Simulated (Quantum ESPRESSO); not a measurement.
## Quadrupole interaction in BeBr₂

```yaml
crystal:
  lattice:
    - [-2.86657, 5.29006, 2.77871]
    - [2.86657, -5.29006, 2.77871]
    - [2.86657, 5.29006, -2.77871]
  atoms:
    - { symbol: Be, position: [0.25000, 0.25000, 0.00000] }
    - { symbol: Be, position: [0.75000, 0.75000, 0.00000] }
    - { symbol: Br, position: [0.11339, 0.20952, 0.32291] }
    - { symbol: Br, position: [0.88661, 0.79048, 0.67709] }
    - { symbol: Br, position: [0.38661, 0.70952, 0.09613] }
    - { symbol: Br, position: [0.61339, 0.29048, 0.90387] }
```
Geometry: a computed entry of the Materials Project; it was not checked against measured cells. It is BeBr2 in Ibam; whether this form has been observed was not checked. Stability against distortions was not tested.

Computed: field gradients by a PBE PAW density (pw.x of a modified build of Quantum ESPRESSO, JTH datasets) with the all-electron reconstruction of Petrilli and co-workers, 20 Ha, k-mesh 6×6×6 through Γ.

```
site                   site symmetry  Vzz (10²¹ V/m²)   η_Q       ∣C_Q∣ (MHz)
---------------------  -------------  ---------------  ----  ----------------
Be (atoms 1, 2)                  222        under 0.2     –  under 0.25 (⁹Be)
Br (atoms 3, 4, 5, 6)              m           -23.06  0.10        175 (⁷⁹Br)
```

Quadrupole moments taken as inputs (sizes, barn, from the tables of PySCF and pymatgen): ⁹Be 0.0529, ⁷⁹Br 0.313.

Principal values are ordered |Vxx| ≤ |Vyy| ≤ |Vzz|, η = (Vxx − Vyy)/Vzz, and C_Q = eQVzz/h is given by its size. Cores are frozen. Against all-electron runs on small test molecules, this scheme's |Vzz| missed by −5 % on Br.
